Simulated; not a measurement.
Input file:

```yaml
crystal:
  lattice:
    - [0.0, 3.7856888456, 3.7856888456]
    - [3.7856888456, 0.0, 3.7856888456]
    - [3.7856888456, 3.7856888456, 0.0]
  atoms:
    - { symbol: Zn, position: [0.0, 0.0, 0.0] }
    - { symbol: Tl, position: [0.5, 0.5, 0.5] }
    - { symbol: Tl, position: [0.25, 0.25, 0.25] }
    - { symbol: Tl, position: [0.75, 0.75, 0.75] }
basis:
  ecutwfc: 420
kpoints:
  mp_grid: { grid: [10, 10, 10] }
hamiltonian:
  xc: pbesol
scf:
  occupations: { method: gaussian, width: 0.1 }
output:
  forces: true
  stress: true
  eigenvalues: true
```

Launched with
```bash
dft run input.yaml --threads 1 --pin off --max-ram 1331MiB --backend cpu --events-out ev --progress --plain --runs-dir out
```

Level of theory: DFT PBEsol, scalar-relativistic, plane waves, PAW.

From the run's log, abridged:

```
Pseudopotentials: kind: paw
Pseudopotential: Zn, paw, valence charge 12, recommended cutoff 420 eV (normal)
Pseudopotential: Tl, paw, valence charge 13, recommended cutoff 420 eV (normal)
Functional definition: PBEsol
Crystal: 4 atoms, lattice volume = 108.509 Å³
Basis set: ecut = 420 eV, 2109 PW (Γ), exchange–correlation on 72×72×72 points (8 copies of the dense FFT grid, shifted against one another)
Bands: 31, of which v1, the nominal top of the filled ones, is band 26 counted from 1 (25 counted from 0)
Symmetry: 48 space group operations
Space group: Fm-3m (ITA 225), of the structure as read, at distance tolerance 4.8e-5 Å
k-points: 47 of 1000
Initial density: superposition of atomic densities (neutral atoms: chi_scale 0, normalization atom), corrected by the library's trained network
Initial wavefunctions: pseudopotential atomic-orbital guess
Functional: x = pbesol(κ = 0.804, μ = 0.12345679), c = pbesol(β = 0.046)
SCF iter   1: F=—  HF=-37167.247429 eV  |F-HF|=—  |Δ(HF+E_count)|=         —  Δρ=2.94e-3  dr2=9.13e-3  ethr=1.77e-3  ⟨swp⟩=5.7  Hψ=6145  notcnv=0
SCF iter   2: F=—  HF=-37167.240831 eV  |F-HF|=—  |Δ(HF+E_count)|=   6.60e-3  Δρ=1.04e-3  dr2=1.97e-3  ethr=1.79e-5  ⟨swp⟩=2.0  Hψ=2939  notcnv=0
SCF iter   3: F=—  HF=-37167.240185 eV  |F-HF|=—  |Δ(HF+E_count)|=   6.45e-4  Δρ=7.95e-4  dr2=6.82e-4  ethr=3.86e-6  ⟨swp⟩=2.1  Hψ=2563  notcnv=0
SCF iter   4: F=—  HF=-37167.239996 eV  |F-HF|=—  |Δ(HF+E_count)|=   1.90e-4  Δρ=2.96e-4  dr2=8.18e-5  ethr=1.34e-6  ⟨swp⟩=2.7  Hψ=2714  notcnv=0
SCF iter   5: F=—  HF=-37167.239992 eV  |F-HF|=—  |Δ(HF+E_count)|=   3.75e-6  Δρ=7.28e-5  dr2=6.03e-6  ethr=1.60e-7  ⟨swp⟩=2.7  Hψ=2490  notcnv=0
SCF iter   6: F=—  HF=-37167.239992 eV  |F-HF|=—  |Δ(HF+E_count)|=   3.03e-7  Δρ=1.44e-5  dr2=1.60e-7  ethr=1.18e-8  ⟨swp⟩=3.0  Hψ=2633  notcnv=0
SCF iter   7: F=-37167.239992 eV  HF=-37167.239992 eV  |F-HF|=4.55e-9  |Δ(HF+E_count)|=   2.27e-8  Δρ=4.58e-6  dr2=1.79e-8  ethr=1.96e-10  ⟨swp⟩=6.8  Hψ=5590  notcnv=0
SCF 1 converged in 7 iterations: F = -37167.239992 eV  dr2 = 1.79e-8
SCF converged after 7 iterations
Free energy (F): -37167.239992 eV
Harris-Foulkes:  -37167.239992 eV  (|F-HF|=4.55e-9)
Internal energy: -37167.228931 eV  (E = F + TS)
E sigma→0 (E₀):  -37167.234461 eV
Entropy (-TS):   -0.011061 eV (-2.765 meV/atom)
Fermi energy:    9.278058 eV
--- Per-component energies (eV) ---
  E_band       = 21.069466
  E_kinetic    = 1129.903506
  E_local      = -4419.202672  (includes V_loc(G=0)·N_el)
  E_nonlocal   = 1571.499769
  E_hartree    = 1715.744161
  E_xc         = -820.439552
  E_vxc        = -476.904721  (∫ρ·V_xc dr)
  E_paw        = -31842.450173  (= ΣΔE_a)
  E_vpaw       = -1215.719704  (= ΣTr[D̂ρ^β])
  E_aug_tail   = -0.000261  (compensation charges beyond the density's cutoff)
  E_ewald      = -4503.195858
  E_core_change = 0.912150  (= ΣΔE_core)
  E_smearing   = -0.011061  (= −TS)
--- Forces (eV/Å), atoms counted from 1 ---
  atom   1  Zn     0.00000000     0.00000000     0.00000000
  atom   2  Tl     0.00000000     0.00000000     0.00000000
  atom   3  Tl     0.00000000     0.00000000     0.00000000
  atom   4  Tl     0.00000000     0.00000000     0.00000000
--- Stress (GPa, compression-positive) ---
       -1.792193       0.000000       0.000000
        0.000000      -1.792193       0.000000
        0.000000       0.000000      -1.792193
  P = ⅓ Tr σ = -1.7922 GPa (-17.922 kbar)
--- Band table (eV; the first three rows and the last of 47) ---
  k-point 0: bands = ["-2.3932", "-2.3932", "-2.3104", "-2.3104", "-2.3104", "-2.1420", "-2.1420", "-2.1420", "-1.8507", "-1.8507", "-1.7877", "-1.7877", "-1.7496", "-1.7496", "-1.7496", "-0.3896", "2.4984", "2.4984", "2.4984", "2.5439", "2.5439", "5.4196", "6.4767", "9.6393", "10.1454", "10.1454", "10.1454", "10.5059", "10.5059", "10.5059", "11.3664"]
  k-point 1: bands = ["-2.3814", "-2.3814", "-2.3295", "-2.3220", "-2.3220", "-2.1290", "-2.1290", "-2.1116", "-1.8538", "-1.8538", "-1.8052", "-1.8052", "-1.7693", "-1.7402", "-1.7402", "-0.3032", "2.4891", "2.4998", "2.4998", "2.5425", "2.5425", "5.2984", "6.3047", "9.1363", "9.4847", "9.7688", "9.7688", "10.8739", "10.8739", "11.3642", "11.3642"]
  k-point 2: bands = ["-2.3573", "-2.3541", "-2.3541", "-2.3406", "-2.3406", "-2.0996", "-2.0996", "-2.0528", "-1.8697", "-1.8697", "-1.8347", "-1.8347", "-1.8237", "-1.7276", "-1.7276", "-0.0417", "2.4620", "2.5028", "2.5028", "2.5392", "2.5392", "4.8265", "5.9336", "8.3703", "9.4023", "9.4023", "9.5640", "10.6643", "10.6643", "12.0122", "12.0122"]
  k-point 46: bands = ["-2.4019", "-2.4018", "-2.3855", "-2.2888", "-2.1910", "-2.0989", "-2.0590", "-2.0161", "-1.9576", "-1.9329", "-1.9173", "-1.8760", "-1.8059", "-1.7464", "-1.6526", "2.3530", "2.3633", "2.3700", "2.5274", "2.5301", "2.9200", "3.0247", "3.4523", "5.0780", "8.8941", "9.3187", "10.5671", "10.9839", "14.8508", "15.1521", "15.2982"]
```

Self-consistency was reached.

Spin–orbit coupling is left out, which can shift energies with elements as heavy as these.

Cost: the PBEsol single point behind this (4 atoms in its input) needed 16 s (wall time) on one thread (processor not recorded). The program was a development build.
